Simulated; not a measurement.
CdGeSe₂Br: settings compared

input.yaml:

```yaml
crystal:
  lattice:
    - [0.0, 3.953519, 0.0]
    - [6.506058, -1.976759, 0.0]
    - [0.188222, 0.0, -9.714523]
  atoms:
    - { symbol: Ge, position: [0.28673, 0.57346, 0.31185] }
    - { symbol: Ge, position: [0.71327, 0.42654, 0.68815] }
    - { symbol: Cd, position: [0.0, 0.0, 0.0] }
    - { symbol: Cd, position: [0.0, 0.0, 0.5] }
    - { symbol: Br, position: [0.36487, 0.72974, 0.92411] }
    - { symbol: Br, position: [0.63513, 0.27026, 0.07589] }
    - { symbol: Se, position: [0.35424, 0.70848, 0.54971] }
    - { symbol: Se, position: [0.64576, 0.29152, 0.45029] }
    - { symbol: Se, position: [0.91539, 0.83078, 0.25877] }
    - { symbol: Se, position: [0.08461, 0.16922, 0.74123] }
  symmetry: { tolerance: 0.0003 }
kpoints:
  mp_grid: { grid: [5, 5, 2], shift: [0, 0, 0] }
magnetization:
  spin_polarized: false
scf:
  occupations: { method: fermi_dirac }
hamiltonian:
  pseudopotentials: { kind: paw }
  xc: pbesol
basis:
  ecutwfc: 420
output:
  forces: true
  stress: true
  eigenvalues: true
  write_density: true
  write_potential: true
  elf: true
  volumetric_format: npy
```

Launch command:

```bash
dft run input.yaml --threads 1 --pin off --max-ram 2560MiB --backend cpu --events-out ev --progress --plain --runs-dir out
```

Origin of the cell: a known structure type with other elements, at an estimated volume, so it need not be a known compound.

The smearing width isn't typed, so it takes its default of 0.1 eV.

Output of this run (shortened):

```
Pseudopotentials: kind: paw
Pseudopotential: Ge, paw, valence charge 14, recommended cutoff 420 eV (normal), Ge.paw
Pseudopotential: Cd, paw, valence charge 20, recommended cutoff 420 eV (normal), Cd.paw
Pseudopotential: Br, paw, valence charge 7, recommended cutoff 420 eV (normal), Br.paw
Pseudopotential: Se, paw, valence charge 16, recommended cutoff 420 eV (normal), Se.paw
Functional definition: PBEsol
  exchange = pbesol_x
  correlation = pbesol_c
Crystal: 10 atoms, lattice volume = 249.875 Å³
Basis set: ecut = 420 eV, 4923 PW (Γ), exchange–correlation on 54×96×144 points (8 copies of the dense FFT grid, shifted against one another)
Bands: 88, of which v1, the nominal top of the filled ones, is band 73 counted from 1 (72 counted from 0)
Symmetry: 4 space group operations
Space group: C2/m (ITA 12), of the structure as read, at distance tolerance 1.9e-3 Å
k-points: 18 of 50
[… 12 lines left out …]
Initial density: superposition of atomic densities (neutral atoms: chi_scale 0, normalization atom), corrected by the library's trained network
Functional: x = pbesol(κ = 0.804, μ = 0.123457), c = pbesol(β = 0.046)
SCF iter   1: F=—  HF=-52048.256937 eV  Δρ=4.36e-3  dr2=7.62e-2  defer=38
SCF iter   2: F=—  HF=-52048.242823 eV  Δρ=2.80e-3  dr2=2.28e-2  defer=98
SCF iter   3: F=—  HF=-52048.236332 eV  Δρ=9.44e-4  dr2=4.37e-3  defer=98
SCF iter   4: F=—  HF=-52048.235060 eV  Δρ=2.96e-4  dr2=5.49e-4  defer=98
SCF iter   5: F=—  HF=-52048.234918 eV  Δρ=8.37e-5  dr2=4.99e-5  defer=98
SCF iter   6: F=—  HF=-52048.235013 eV  Δρ=3.60e-5  dr2=1.07e-5  defer=98
SCF iter   7: F=—  HF=-52048.235011 eV  Δρ=1.37e-5  dr2=1.39e-6  defer=98
SCF iter   8: F=—  HF=-52048.235011 eV  Δρ=4.08e-6  dr2=1.16e-7  defer=98
SCF iter   9: F=-52048.235011 eV  HF=-52048.235011 eV  Δρ=1.26e-6  dr2=7.89e-9
SCF 1 converged in 9 iterations: F = -52048.235011 eV  dr2 = 7.89e-9
SCF converged after 9 iterations
Free energy (F): -52048.235011 eV
Harris-Foulkes:  -52048.235011 eV  (|F-HF|=5.32e-9)
Internal energy: -52048.037971 eV  (E = F + TS)
E sigma→0 (E₀):  -52048.136491 eV
Entropy (-TS):   -0.197040 eV (-19.704 meV/atom)
Fermi energy:    7.219556 eV
--- Per-component energies (eV) ---
  E_band       = -2891.383232
  E_kinetic    = 1967.577620
  E_local      = -25903.038428  (includes V_loc(G=0)·N_el)
  E_nonlocal   = -1321.357085
  E_hartree    = 12189.164277
  E_xc         = -1434.196245
  E_vxc        = -1167.396259  (∫ρ·V_xc dr)
  E_paw        = -23856.558897  (= ΣΔE_a)
  E_vpaw       = -845.494144  (= ΣTr[D̂ρ^β])
  E_aug_tail   = -0.001773  (compensation charges beyond the density's cutoff)
  E_ewald      = -13696.365575
  E_core_change = 6.738134  (= ΣΔE_core)
  E_smearing   = -0.197040  (= −TS)
  Σ components = -52048.235011   (vs F -52048.235011, Δ=0.00e0)
--- Forces (eV/Å), atoms counted from 1 ---
  atom   1  Ge    -0.027391    -0.000000    -0.151626
  atom   2  Ge     0.027391     0.000000     0.151626
[… 3 lines left out …]
  atom   6  Br    -0.011769    -0.000000    -0.003383
  atom   7  Se    -0.097377    -0.000000    -0.632959
  atom   8  Se     0.097377     0.000000     0.632959
  atom   9  Se    -0.578601    -0.000000     0.362662
  atom  10  Se     0.578601     0.000000    -0.362662
  max |Σ_I F_I| component: 0.00e0 eV/Å
--- Stress (GPa, compression-positive) ---
       -0.199768       0.000000      -0.932491
        0.000000      -2.452791      -0.000000
       -0.932491      -0.000000       1.875154
  P = ⅓ Tr σ = -0.2591 GPa (-2.591 kbar)
```

The same input was run again with these changes:

1. `scf.eigensolver.kind` default → davidson; `basis.precision` default → f64
2. `scf.occupations.method` fermi_dirac → tetrahedron
3. `kpoints.mp_grid.grid` [5, 5, 2] → [8, 8, 3]
4. `magnetization` { spin_polarized: false } → { spin_polarized: true, initial_magnetization: 15 }; `scf.max_iter` default → 50; typed moments: none

```csv
run,end,SCF iterations,P (GPa),max force component (eV/Å),gap on mesh (eV),moment (μB),ΔE(σ→0) (meV/atom)
base,converged,9,-0.26,0.633,none,–,0
1,converged,9,-0.26,0.633,none,–,0.00
2,converged,12,-0.37,0.668,none,–,0.06
3,converged,8,-0.31,0.639,none,–,-2.39
4,converged,20,-0.26,0.633,none,0.00,0.00
```

Energies are compared only where functional, datasets, charge and starting cell are the same.

Caveats of the base run: the k mesh is coarse if the cell is a metal.

Run 2: forces and stress under tetrahedra may miss the slope of the energy.
Run 4: a starting moment was lost.

Time of the base run: 81 s of wall time on 1 CPU thread(s) of a shared host, from the program's own first density.
